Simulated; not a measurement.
The relaxed structure here is a generated cell of Cr: the first start was made by placing the elements on the sites of a structure type, and the end was not matched to a known phase here, so it may be hypothetical. Known forms of Cr include space group No. 229.

A relaxed structure of Cr. These are r2SCAN (plane waves to 500 eV, PAW, scalar-relativistic) values and carry that method's errors.

```
CELL_PARAMETERS angstrom
      2.64492     0.00000     0.00000
     -1.32246     2.29057     0.00000
      0.00000     0.00000     7.90451
ATOMIC_POSITIONS crystal
  Cr 0.33333 0.66667 0.12800
  Cr 0.66667 0.33333 0.62800
  Cr 0.66667 0.33333 0.87200
  Cr 0.33333 0.66667 0.37200
```

**Question.** Determine the symmetry and give the standard cell with its independent sites.

**Answer.** Space group P6₃/mmc (No. 194); a = 2.6449 Å, b = 2.6449 Å, c = 7.9045 Å, α = 90.00°, β = 90.00°, γ = 120.00°

| atom | site | symmetry | x | y | z |
|---|---|---|---|---|---|
| Cr | 4f | 3m. | 0.3333 | 0.6667 | 0.1280 |

**Question.** Give the shortest distances between elements (the closest pairs, up to four, under 3.6 Å).

**Answer.** Cr–Cr 1.93 Å.

```json
{
  "volume_per_atom": "11.97 Å³",
  "density": "7.21 g/cm³",
  "band_gap": "zero (metallic)",
  "Density of states at the Fermi level": "about 1.3 states/eV/atom (0.05 eV Fermi–Dirac broadening, 20×20×6 k-mesh)",
  "magnetic_moment": "zero (the starting moments vanished)"
}
```

No spin polarisation in the result: the starting moments vanished. A magnetic state may lie lower.

The run could not lose the symmetry of its start, so the end can be a saddle point.
